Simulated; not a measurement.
Consider the following.

AlV2C (the MAX phase V2AlC, MAX-211 type, space group P6_3/mmc)

```yaml
crystal:
  lattice:
    - [2.90518, 0.00000, 0.00000]
    - [-1.45259, 2.51596, 0.00000]
    - [0.00000, 0.00000, 13.13442]
  atoms:
    - { symbol: Al, position: [0.33333, 0.66667, 0.75000] }
    - { symbol: Al, position: [0.66667, 0.33333, 0.25000] }
    - { symbol: V, position: [0.33333, 0.66667, 0.08521] }
    - { symbol: V, position: [0.66667, 0.33333, 0.58521] }
    - { symbol: V, position: [0.66667, 0.33333, 0.91479] }
    - { symbol: V, position: [0.33333, 0.66667, 0.41479] }
    - { symbol: C, position: [0.00000, 0.00000, 0.00000] }
    - { symbol: C, position: [0.00000, 0.00000, 0.50000] }
```

This relaxed cell (volume V₀) is scaled evenly in all directions, its shape held. The atoms relax within the cell's symmetry.

Computed with PBE (plane waves to 420 eV, PAW, scalar-relativistic). k mesh 19×19×4 (Γ-centred), Fermi-Dirac smearing 0.05 eV. The energy includes the smearing's −TS. Stress and pressure are positive under compression. With the shape held, the modulus is that of even scaling; a crystal free to change shape is softer. AlV2C is run without spin polarisation. AlV2C, usually written V2AlC, is a known MAX phase; its cell was built on the MAX-211 prototype. AlV2C was relaxed with its symmetry unable to fall. The zero of ΔE is the relaxed starting cell.

The scan covers V/V₀ from 0.840 to 1.160 in 11 points.

**Question.** What pressure does the cell carry at V/V₀ = 0.840?

**Answer.** 44.0 GPa.

**Question.** What is ΔE at V/V₀ = 0.840?

**Answer.** 226 meV/atom.

**Question.** What is ΔE at V/V₀ = 1.160?

**Answer.** 124 meV/atom.

(A scan under strain: stresses follow from slopes of the energy per volume, elastic moduli from its curvatures.)
